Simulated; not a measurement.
MgH₂:
```cif
data_H4Mg2
_chemical_formula_sum 'Mg2 H4'
_space_group_name_H-M_alt 'P42/mnm'
_space_group_IT_number 136
_space_group_name_Hall '-P 4n 2n'
_cell_length_a 4.48560
_cell_length_b 4.48560
_cell_length_c 2.99954
_cell_angle_alpha 90.000
_cell_angle_beta 90.000
_cell_angle_gamma 90.000
loop_
_atom_site_label
_atom_site_type_symbol
_atom_site_symmetry_multiplicity
_atom_site_Wyckoff_symbol
_atom_site_fract_x
_atom_site_fract_y
_atom_site_fract_z
_atom_site_occupancy
Mg1 Mg 2 a 0.00000 0.00000 0.00000 1
H1 H 4 f 0.30441 0.30441 0.00000 1
```

Relaxed at zero pressure with the unnamed program at the HSE06 level (PAW).

Q: The volume is raised by 3 % and shape and atoms relax at that volume. What pressure results, and how do the axes share the change?

A: -1.4 GPa; a 1.2 %, b 1.2 %, c 0.5 %; the energy rises by 1 meV/atom.

Q: Give the new structure.

A: 
Space group P4₂/mnm (No. 136); a = b = 4.5406 Å, c = 3.0151 Å, α = β = γ = 90.00°

```tsv
atom	site	symmetry	x	y	z
Mg	2a	m.mm	0.0000	0.0000	0.0000
H	4f	m.2m	0.3048	0.3048	0.0000
```

The phase is kept; no other phase was compared at this pressure.

Space group P4_2/mnm (rutile). The HSE06 relaxation kept the symmetry of its start.

Potentials: the later of the program's two PAW sets.
